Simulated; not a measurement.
**Relaxation: TiRh$_{3}$**

The command:

```bash
dft run input.yaml --threads 2 --pin off --max-ram 3584MiB --backend cpu --events-out ev --progress --plain --runs-dir out
```

Input:

```yaml
crystal:
  lattice:
    - [3.749383, 0.0, 0.0]
    - [0.0, 3.749383, 0.0]
    - [0.0, 0.0, 3.749383]
  atoms:
    - { symbol: Rh, position: [0.0, 0.5, 0.5] }
    - { symbol: Rh, position: [0.5, 0.0, 0.5] }
    - { symbol: Rh, position: [0.5, 0.5, 0.0] }
    - { symbol: Ti, position: [0.0, 0.0, 0.0] }
  symmetry: { tolerance: 0.0003 }
kpoints:
  mp_grid: { grid: [9, 9, 9], shift: [0, 0, 0] }
magnetization:
  spin_polarized: false
scf:
  occupations: { method: methfessel_paxton, width: 0.2353 }
  lower_state_search: "off"
hamiltonian:
  pseudopotentials: { kind: paw }
  xc: r2scan
basis:
  ecutwfc: 500
  fft_grid_basis: typed
relax:
  max_steps: 80
  cell: { p_target: 0.0 }
  f_tol: 0.03
output:
  forces: true
  stress: true
  eigenvalues: true
  bader: true
  populations: true
  elf: true
  write_potential: true
  volumetric_format: npy
  dos:
    e_range: [-12, 8]
    de: 0.05
    projected: { site_lists: { Rh: [Rh], Ti: [Ti] } }
  write_density: true
checkpoint:
  read: saved_state
```

Origin of the cell: a known structure type with other elements, at an estimated volume, so it need not be a known compound.

The saved state is a converged single point of the same cell.

Steps («new basis» is an SCF on plane waves selected anew at the same cell):

```
step  ΔF (meV/atom)  max force component (eV/Å)  P (GPa)  volume (Å³)  SCF iterations   step was
   1            0.0                       0.000    16.16        52.71               7   accepted
   2          -23.1                       0.000    -8.08        57.72               9   accepted
   3          -35.9                       0.000    -0.90        55.95               7   accepted
   4          -36.1                       0.000    -0.01        55.75               6   accepted
   5          -36.4                       0.000     0.01        55.75               8  new basis
```

Before:

Space group Pm-3m (No. 221); the run's cell has a = 3.749 Å, b = 3.749 Å, c = 3.749 Å, α = 90.00°, β = 90.00°, γ = 90.00°. Shortest distances: Rh–Rh 2.65 Å, Rh–Ti 2.65 Å.

The relaxed structure.

Space group Pm-3m (No. 221); the run's cell has a = 3.820 Å, b = 3.820 Å, c = 3.820 Å, α = 90.00°, β = 90.00°, γ = 90.00°. Shortest distances: Rh–Rh 2.70 Å, Rh–Ti 2.70 Å.

```xyz
4
Lattice="3.8202 0.0000 0.0000 0.0000 3.8202 0.0000 0.0000 0.0000 3.8202" Properties=species:S:1:pos:R:3 pbc="T T T"
Rh    0.0000    1.9101    1.9101
Rh    1.9101    0.0000    1.9101
Rh    1.9101    1.9101    0.0000
Ti    0.0000    0.0000    0.0000
```

```yaml
Free_energy_lowered_by: 36.4 meV/atom
Volume_change: 5.77 %
Final_pressure: 0.01 GPa
Relaxation_steps_listed: 5
```

Caveats: no moments, though an odd count or open d shells may carry them; the relaxation held the start's symmetry, so the end may be a saddle point; wide smearing.

It ran for 38 s on 2 threads of Arm Neoverse V1, with other jobs on the host, peak memory 0.52 GiB, from a saved density.
